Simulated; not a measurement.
Relaxed hypothetical SnO2 (space group P4_2/nmc):

```xyz
6
Lattice="3.5578 0.0000 0.0000 0.0000 3.5578 0.0000 0.0000 0.0000 5.4027" Properties=species:S:1:pos:R:3 pbc="T T T"
Sn     0.0000     0.0000     0.0000
Sn     1.7789     1.7789     2.7013
O      0.0000     1.7789     0.9834
O      0.0000     1.7789     3.6847
O      1.7789     0.0000     1.7180
O      1.7789     0.0000     4.4193
```

A phonon eigenvector at Γ is frozen into this cell: atom i moves by Q times the vector below, so Q is the largest atomic displacement, in Å. The cell is held.

| atom | x | y | z |
|---|---|---|---|
| O3 | 0.000 | 0.000 | -1.000 |
| O4 | 0.000 | 0.000 | -1.000 |
| O5 | 0.000 | 0.000 | 1.000 |
| O6 | 0.000 | 0.000 | 1.000 |

Atoms not listed stay in place.

Calculation: PBEsol (plane waves to 420 eV, PAW, scalar-relativistic). k mesh 9×9×6 (Γ-centred), Fermi-Dirac smearing 0.05 eV. Energies are smeared free energies. SnO2 was placed on the given prototype; in this space group it isn't among the measured cells at hand, so it is a hypothetical phase, unless it forms under other conditions; the measured ambient cells at hand have space group No. 136. SnO2 was relaxed with its symmetry unable to fall. The zero of ΔE is the undisplaced structure.

```csv
Q (Å),ΔE (meV/cell)
-0.1000,140.7
-0.0833,99.9
-0.0667,65.3
-0.0500,withheld
-0.0333,16.9
-0.0167,4.3
0.0000,0.0
0.0167,4.4
0.0333,17.9
0.0500,40.6
0.0667,72.8
0.0833,114.6
0.1000,166.2
```

**Question.** Fit a polynomial form (powers 2, 3, 4) to the given rows and predict ΔE at Q = -0.0500.

**Answer.** Least squares on the 12 given rows: ΔE = (15680)·Q² + (12740)·Q³ + (-33860)·Q⁴, in meV/cell with Q in Å; root-mean-square residual 0.05 meV/cell. At -0.0500 the fit gives 37.4 meV/cell; the calculation gives 37.4 meV/cell, the same to the digits shown. The quadratic term alone would give 39.2 meV/cell.

(For displaced atoms, the force is minus the slope of the energy, and its curvature is a force constant, which sets phonon frequencies.)
